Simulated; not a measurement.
Ce (fcc (Cu type), space group No. 225) at seven volumes, PBEsol in a plane-wave PAW code, scaled uniformly. One row is withheld.

```csv
V (Å³/atom),P (GPa)
21.797,?
22.515,3.57
23.234,1.63
23.952,0.01
24.671,-1.35
25.389,-2.49
26.108,-3.47
```

Problem. Fit the shown pressures and predict the withheld one.

Solution. P = (3/2)B₀(x^(7/2) − x^(5/2))[1 + (3/4)(B′ − 4)(x − 1)] with x = (V₀/V)^(2/3). Least squares on the six rows gives V₀ = 23.958 Å³/atom, B₀ = 49.5 GPa, B′ = 4.78. At V = 21.797, x = 1.0650 and P = 5.87 GPa. The run itself gave 5.92 GPa.

Space group Fm-3m (fcc (Cu type)). The cell was relaxed with PBEsol under the symmetry of its start. The workflow began spin-polarised and lost its moments. The volume lies over 15 % below that of the usual cell of this phase: another minimum, or an error of the functional. The 4f shell is in the valence. No Hubbard U is applied. Scalar-relativistic: spin–orbit coupling is off unless named, which matters more the heavier the elements.

Potentials: the earlier of the program's two PAW sets. The files were generated under PBE; for other functionals the program regenerates the frozen cores, and for LDA and PBEsol the local potential too.
